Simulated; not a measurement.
Several inputs for CsGa3Se2O6F6

Cell: a measured structure from the Crystallography Open Database (COD), ions relaxed with PBE at fixed cell.

```cif
data_CsGa3Se2O6F6
_symmetry_space_group_name_H-M 'P6_3mc'
_symmetry_Int_Tables_number 186
_cell_length_a 7.1876
_cell_length_b 7.1876
_cell_length_c 11.8681
_cell_angle_alpha 90.000
_cell_angle_beta 90.000
_cell_angle_gamma 120.000
loop_
_atom_site_label
_atom_site_type_symbol
_atom_site_symmetry_multiplicity
_atom_site_Wyckoff_symbol
_atom_site_fract_x
_atom_site_fract_y
_atom_site_fract_z
Cs Cs 2 b 0.6667 0.3333 0.0763
Ga Ga 6 c 0.6672 0.8336 0.2702
Se9 Se 2 a 0.0000 0.0000 0.4857
Se11 Se 2 b 0.3333 0.6667 0.0523
O13 O 6 c 0.7488 0.8744 0.4246
O19 O 6 c 0.5842 0.7921 0.1130
F25 F 6 c 0.8705 0.7411 0.2285
F31 F 6 c 0.4630 0.9260 0.3081
```

One atom of each set is listed.

Reference run. Computed with an electronic-structure code: DFT, PBE, plane waves and PAW, scalar-relativistic, 420 eV cutoff, Γ-centred 3×3×2 k-points, Fermi–Dirac smearing 0.02 eV.

It gives V_zz (10²¹ V/m²) Se9 -37.6 (η 0.00), O13 14.17 (η 0.45), F31 11.86 (η 0.35), among others. Each of these runs changes the input as listed (caps on SCF iterations aside):

A. scf.occupations: {method: fermi_dirac, width: 0.02} → not typed
B. crystal.symmetry: not typed → {detect: false}; basis.ecutwfc: not typed → 500 eV

Problem. Which of these changes matter for the gradients?

Solution. 

```
run  Se9 V_zz (η)  O13 V_zz (η)  F31 V_zz (η)  largest change of a gradient tensor, all atoms                                                                                                          note
  A             –             –             –                                               –  refused: `scf.occupations.method` is required: fixed only where the cell keeps a band gap throughout the run
  B  -37.6 (0.00)  14.19 (0.45)  11.89 (0.35)                                            0.03                                                                                                     converged
```

Run B moves a gradient tensor by up to 0.03, on F31 (V_zz from 11.86 to 11.89). Run A holds no occupation method.

In run B the shift comes from basis.ecutwfc: the other keys steer the path to self-consistency or leave the density as it is.

On the reference run: Without spin–orbit coupling (the program notes it for Cs) the gradients can shift by some per cent, and by up to a factor of two, as the program warns.
